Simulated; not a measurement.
NiSb in space group P6/mmm (No. 191; Ni on 3f, Sb on 1a, Sb on 2d) at seven volumes, DFT-r²SCAN with PAW potentials, shape and atoms relaxed at each. One row is withheld.

```
V (Å³/atom)  P (GPa)
-----------  -------
15.982         13.51
16.509          8.21
17.036             ?
17.562          0.00
18.089         -3.13
18.616         -5.73
19.143         -7.88
```

Question: Fit the shown pressures and predict the withheld one.

Answer: Third-order Birch–Murnaghan: P = (3/2)B₀(x^(7/2) − x^(5/2))[1 + (3/4)(B′ − 4)(x − 1)] with x = (V₀/V)^(2/3). Least squares on the six rows gives V₀ = 17.562 Å³/atom, B₀ = 113.4 GPa, B′ = 4.97. At V = 17.036, x = 1.0205 and P = 3.72 GPa. The run itself gave 3.75 GPa.

The cell is a constructed one: a structure type filled with these elements; neither database checked (COD, Materials Project) lists it. COD files the formula under space group No. 194. Its standing as an ambient phase is unchecked. The cell was relaxed with r²SCAN under the symmetry of its start; its stability against distortions is not shown here. The workflow began spin-polarised and lost its moments. Spin–orbit coupling is left out wherever it is not named.

Potentials: the earlier of the program's two PAW sets. The files were generated under PBE; for other functionals the program regenerates the frozen cores, and for LDA and PBEsol the local potential too.
